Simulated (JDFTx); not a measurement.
An input for JDFTx (a modified build) (Na(1 0 -1 2), linear PCM (GLSSA13), water, 0.5 M NaF; bohr, hartree) and the course of its log:

```
lattice \
  6.9707654147 0.0000000000 0.0000000000 \
  0.0000000000 16.9152994603 0.0000000000 \
  0.0000000000 0.0000000000 54.2351397768
coords-type Lattice
ion Na 0.2500000000 0.9340725999 -0.2190911964 0
ion Na 0.7500000000 0.6085997871 -0.1689091000 0
ion Na 0.7500000000 0.1935122741 -0.1429230840 0
ion Na 0.2500000000 0.8633372471 -0.0909510540 0
ion Na 0.2500000000 0.4482497341 -0.0649650380 0
ion Na 0.7500000000 0.1180747071 -0.0129930080 0
ion Na 0.7500000000 0.7029871941 0.0129930080 0
ion Na 0.2500000000 0.3728121671 0.0649650380 0
ion Na 0.2500000000 0.9577246541 0.0909510540 0
ion Na 0.7500000000 0.6275496271 0.1429230840 0
ion Na 0.7500000000 0.2124621141 0.1689091000 0
ion Na 0.2500000000 0.8869893013 0.2190911964 0
ion-species pseudo/na_pbe_v1.5.upf
elec-cutoff 20 100
elec-ex-corr gga-PBE
coulomb-interaction Slab 001
coulomb-truncation-embed 0 0 0
kpoint-folding 6 4 1
elec-smearing Fermi 0.01
elec-n-bands 72
electronic-scf nIterations 100 energyDiffThreshold 1e-08
fluid LinearPCM
pcm-variant GLSSA13
fluid-solvent H2O
fluid-cation Na+ 0.5
fluid-anion F- 0.5
fluid-minimize nIterations 400 knormThreshold 1e-12
wavefunction read vac.wfns
elec-initial-eigenvals vac.eigenvals
dump-name f0.$VAR
dump End State Ecomponents EigStats BandEigs Forces ElecDensity IonicPositions Fillings Kpoints Dtot FluidDebug BoundCharge FluidDensity
```

```
[one cycle in 5 is shown, and the last three; fluid-solver lines are left out]
	FillingsUpdate:  mu: -0.083210555  nElectrons: 108.000000
SCF: Cycle:  0   F: -572.075913907736435   dF: -3.913e-03   |Residual|: 1.376e-02   |deigs|: 1.046e-03
	FillingsUpdate:  mu: -0.056938390  nElectrons: 108.000000
SCF: Cycle:  5   F: -572.092102676805325   dF: -1.110e-03   |Residual|: 6.574e-03   |deigs|: 2.009e-03
	FillingsUpdate:  mu: -0.052428634  nElectrons: 108.000000
SCF: Cycle: 10   F: -572.090485767983068   dF: -4.484e-05   |Residual|: 7.349e-03   |deigs|: 7.951e-05
	FillingsUpdate:  mu: -0.060980807  nElectrons: 108.000000
SCF: Cycle: 15   F: -572.095287902906421   dF: -3.233e-04   |Residual|: 2.295e-02   |deigs|: 1.844e-03
	FillingsUpdate:  mu: -0.058091147  nElectrons: 108.000000
SCF: Cycle: 20   F: -572.095036724003194   dF: +1.977e-03   |Residual|: 5.413e-03   |deigs|: 5.417e-03
	FillingsUpdate:  mu: -0.058991521  nElectrons: 108.000000
SCF: Cycle: 25   F: -572.095799708855225   dF: +1.521e-04   |Residual|: 4.995e-03   |deigs|: 4.535e-04
	FillingsUpdate:  mu: -0.057076026  nElectrons: 108.000000
SCF: Cycle: 30   F: -572.097454058057792   dF: -1.165e-03   |Residual|: 4.657e-03   |deigs|: 2.088e-03
	FillingsUpdate:  mu: -0.056973784  nElectrons: 108.000000
SCF: Cycle: 35   F: -572.095898898005203   dF: +6.804e-04   |Residual|: 4.406e-03   |deigs|: 5.516e-04
	FillingsUpdate:  mu: -0.055857907  nElectrons: 108.000000
SCF: Cycle: 40   F: -572.096570143380291   dF: +7.559e-04   |Residual|: 5.544e-03   |deigs|: 6.980e-04
	FillingsUpdate:  mu: -0.051829995  nElectrons: 108.000000
SCF: Cycle: 45   F: -572.096255337829348   dF: -2.223e-03   |Residual|: 5.825e-03   |deigs|: 2.137e-03
	FillingsUpdate:  mu: -0.048782090  nElectrons: 108.000000
SCF: Cycle: 50   F: -572.093351159194640   dF: +3.756e-05   |Residual|: 5.687e-03   |deigs|: 3.060e-04
	FillingsUpdate:  mu: -0.050519130  nElectrons: 108.000000
SCF: Cycle: 55   F: -572.092217229436756   dF: +1.979e-03   |Residual|: 7.213e-03   |deigs|: 1.354e-03
	FillingsUpdate:  mu: -0.052298212  nElectrons: 108.000000
SCF: Cycle: 60   F: -572.091196813194529   dF: -8.820e-03   |Residual|: 8.117e-03   |deigs|: 2.318e-03
	FillingsUpdate:  mu: -0.051333138  nElectrons: 108.000000
SCF: Cycle: 65   F: -572.093282283158146   dF: +4.145e-04   |Residual|: 6.875e-03   |deigs|: 9.386e-04
	FillingsUpdate:  mu: -0.052497977  nElectrons: 108.000000
SCF: Cycle: 70   F: -572.097775112005138   dF: -2.085e-03   |Residual|: 4.627e-03   |deigs|: 1.961e-03
	FillingsUpdate:  mu: -0.040214058  nElectrons: 108.000000
SCF: Cycle: 75   F: -572.084289208640143   dF: +9.582e-03   |Residual|: 1.312e-02   |deigs|: 8.094e-03
	FillingsUpdate:  mu: -0.037484295  nElectrons: 108.000000
SCF: Cycle: 80   F: -572.082291094940274   dF: +1.083e-02   |Residual|: 1.565e-02   |deigs|: 8.963e-03
	FillingsUpdate:  mu: -0.049514534  nElectrons: 108.000000
SCF: Cycle: 85   F: -572.093734238438856   dF: +5.656e-04   |Residual|: 5.585e-03   |deigs|: 1.675e-03
	FillingsUpdate:  mu: -0.052390965  nElectrons: 108.000000
SCF: Cycle: 90   F: -572.095597050478432   dF: +4.842e-04   |Residual|: 5.093e-03   |deigs|: 1.914e-03
	FillingsUpdate:  mu: -0.052868753  nElectrons: 108.000000
SCF: Cycle: 95   F: -572.090015418457483   dF: +4.622e-03   |Residual|: 9.673e-03   |deigs|: 3.552e-03
	FillingsUpdate:  mu: -0.046982229  nElectrons: 108.000000
SCF: Cycle: 97   F: -572.091005028382028   dF: -2.813e-03   |Residual|: 7.891e-03   |deigs|: 3.221e-03
	FillingsUpdate:  mu: -0.036283086  nElectrons: 108.000000
SCF: Cycle: 98   F: -572.075401365462653   dF: +1.560e-02   |Residual|: 1.607e-02   |deigs|: 1.089e-02
	FillingsUpdate:  mu: -0.036542792  nElectrons: 108.000000
SCF: Cycle: 99   F: -572.075740806936665   dF: -3.394e-04   |Residual|: 1.599e-02   |deigs|: 3.241e-04
SCF: None of the convergence criteria satisfied after 100 iterations.
IonicMinimize: Iter:   0  F: -572.075740806936665  |grad|_K:  0.000e+00
IonicMinimize: Converged (|grad|_K<1.000000e-04).
```

This run gave no converged result. The electronic loop ended without meeting its threshold, so the last energy, levels and forces aren't results.
